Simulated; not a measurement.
LiIn:
```yaml
crystal:
  lattice:
    - [0.00000, 3.45132, 3.45132]
    - [3.45132, 0.00000, 3.45132]
    - [3.45132, 3.45132, 0.00000]
  atoms:
    - { symbol: Li, position: [0.50000, 0.50000, 0.50000] }
    - { symbol: Li, position: [0.75000, 0.75000, 0.75000] }
    - { symbol: In, position: [0.00000, 0.00000, 0.00000] }
    - { symbol: In, position: [0.25000, 0.25000, 0.25000] }
```

Relaxed with PBE.

Q: Map the valence electron density (e/Å³), cut off at 2 on the plane through (0.500, 0.500, 0.500) spanned by u = [1, 0, 0] and v = [-1, 1, 1] in lattice vectors, from PBE (plane waves, PAW).

A: x is the fraction of u, y of v (the angle between them is 90°; rows are the nearest grid lines); atoms in the plane: Li at (0.00, 0.00), Li at (0.50, 0.25), In at (0.00, 0.50), In at (0.50, 0.75).
```
y \ x   0.000  0.0833  0.167  0.292  0.375  0.458  0.542  0.625  0.708  0.833  0.917   1.00
------  -----  ------  -----  -----  -----  -----  -----  -----  -----  -----  -----  -----
1.00     2.00    2.00  0.069  0.065  0.080  0.092  0.092  0.080  0.065  0.069   2.00   2.00
0.914   0.358   0.101  0.066  0.121  0.198  0.289  0.289  0.198  0.121  0.066  0.101  0.358
0.857   0.054   0.059  0.081  0.214  0.591   1.49   1.49  0.591  0.214  0.081  0.059  0.054
0.771   0.079   0.086  0.118  0.448   2.00   2.00   2.00   2.00  0.448  0.118  0.086  0.079
0.686   0.202   0.187  0.179  0.362   1.58   2.00   2.00   1.58  0.362  0.179  0.187  0.202
0.629   0.812   0.551  0.289  0.249  0.446  0.918  0.918  0.446  0.249  0.289  0.551  0.812
0.543    2.00    2.00  0.910  0.185  0.147  0.147  0.147  0.147  0.185  0.910   2.00   2.00
0.457    2.00    2.00  0.910  0.144  0.087  0.071  0.071  0.088  0.144  0.910   2.00   2.00
0.371   0.812   0.546  0.248  0.094  0.063  0.063  0.063  0.063  0.094  0.248  0.546  0.812
0.314   0.202   0.174  0.123  0.070  0.087   1.14   1.15  0.085  0.070  0.123  0.174  0.202
0.229   0.079   0.075  0.064  0.050  0.232   2.00   2.00  0.228  0.049  0.064  0.075  0.079
0.143   0.054   0.050  0.046  0.043  0.048  0.077  0.077  0.047  0.043  0.046  0.050  0.054
0.0857  0.358   0.095  0.044  0.046  0.051  0.056  0.056  0.051  0.046  0.044  0.095  0.358
0.000    2.00    2.00  0.069  0.065  0.080  0.092  0.092  0.080  0.065  0.069   2.00   2.00
```

The density is the valence pseudo-density with augmentation charge, so density and ELF within about 1 Å of a nucleus are not all-electron values.

Space group Fd-3m. The workflow started from a Materials Project entry (that database holds measured and hypothetical structures alike); the Crystallography Open Database files this formula in space group No. 227, but the cells were not matched. Its standing as an ambient phase is unchecked. Symmetry was held in the PBE relaxation; of distortions, only those at the zone centre were tested.

Potentials: the later of the program's two PAW sets.
